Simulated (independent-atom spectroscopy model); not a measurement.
Model calculation of the angle-resolved photoelectron peak ratio of a uniform film on a substrate, with effective attenuation lengths from TPP-2M inelastic mean free paths (nominal band gaps) corrected for elastic scattering by the single-scattering albedo, Dirac-Hartree-Slater cross sections, magic-angle geometry in the dipole approximation. Angles are from the surface normal. Film C (2.03 g/cm³) on GaN (6.15 g/cm³), photon energy 1486.7 eV, peaks C 1s (film) and Ga 2p3/2 (substrate).

Attenuation lengths: 2.89 nm for the film peak in the film, 1.10 nm for the substrate peak in the film and 0.707 nm in the substrate.

Task: The model is R = R∞·[1 − exp(−d/(L_f cos θ))]/exp(−d/(L_s cos θ)), with L_f and L_s the lengths of the film and substrate peaks in the film, and R∞ = 0.4379 the ratio of the two bulk signals. How thick is the film?

| emission angle (°) | film/substrate ratio |
| --- | --- |
| 0 | 0.0662 |
| 10 | 0.0675 |
| 20 | 0.0716 |
| 30 | 0.0795 |
| 40 | 0.0933 |
| 45 | 0.104 |
| 50 | 0.118 |
| 55 | 0.139 |

Result: d = 0.34 nm. At normal emission 1 − exp(−d/L_f) = 0.111 and exp(−d/L_s) = 0.734, which gives R ≈ 0.0662.
